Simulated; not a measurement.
Clean, relaxed (001) surface of Ru, space group P6_3/mmc (No. 194) (top face towards +c; atoms held fixed, by place in the list: 1, 2):

```yaml
crystal:
  lattice:
    - [2.68952, 0.00000, 0.00000]
    - [-1.34476, 2.32920, 0.00000]
    - [0.00000, 0.00000, 23.37788]
  atoms:
    - { symbol: Ru, position: [0.66667, 0.33333, 0.36359] }
    - { symbol: Ru, position: [0.33333, 0.66667, 0.45453] }
    - { symbol: Ru, position: [0.66667, 0.33333, 0.54510] }
    - { symbol: Ru, position: [0.33333, 0.66667, 0.63300] }
```

All numbers below come from DFT PBEsol, scalar-relativistic, plane waves, PAW. Cutoff 420 eV; k points 12×12×1 on the computed 4-atom cell (Γ-centred); Gaussian smearing, width 0.10 eV; no spin polarisation. A dipole correction removes the field between periodic images along c.

F (atom) is adsorbed on the top face, one adsorbate per 6.3 Å², and relaxed from 3 starting sites (fractions of a and b). E_ads counts from the clean slab and the free adsorbate (spin-polarised where it has unpaired electrons); negative means bound. Heights count from the highest slab atom after relaxation. Δφ is the top face's. Δp counts per cell along +c. Bonded neighbours lie within 1.25 times the sum of covalent radii (1.35 for H) and, on that scale, within 12 % of the closest. With the adsorbate the cell is lengthened along c to keep the vacuum.

| start | ends at | E_ads (eV) | height (Å) | shortest contact | Δφ (eV) | Δp (e·Å) |
| --- | --- | --- | --- | --- | --- | --- |
| top (Ru) at (0.33, 0.67) | (0.33, 0.67), 1 bonded neighbour (Ru) | -4.05 | 1.84 | F–Ru 1.84 Å | +3.42 | -0.116 |
| hollow (Ru-Ru-Ru) at (0.00, 0.00) | (0.00, 0.00), 3 bonded neighbours (Ru) | -3.93 | 1.56 | F–Ru 2.20 Å | +2.20 | -0.078 |
| bridge (Ru-Ru) at (0.83, 0.67) | (0.88, 0.75), 2 bonded neighbours (Ru) | -3.96 | 1.58 | F–Ru 2.08 Å | +2.30 | -0.080 |

Among the sites tried, the lowest end comes from the top (Ru) at (0.33, 0.67) start; other sites may lie lower.

Each end is the local minimum or symmetric point that its start leads to. The slab is only 6.4 Å thick, so the energies aren't converged with thickness.

Spin polarisation was left out, and a magnetic state may lie lower.

Wall time of the runs, where recorded: PBEsol cell relaxation (2 atoms), 26 s on 2 threads; PBEsol relaxation (4 runs, 4 to 5 atoms), 26 to 79 s each on 1 to 2 threads; PBEsol single point, 2.4 min on 4 threads. They ran on various AMD EPYC and Arm Neoverse processors (where recorded). Each time covers all that its run computed. Some hosts were shared, so the times are rough. The program was a development build.
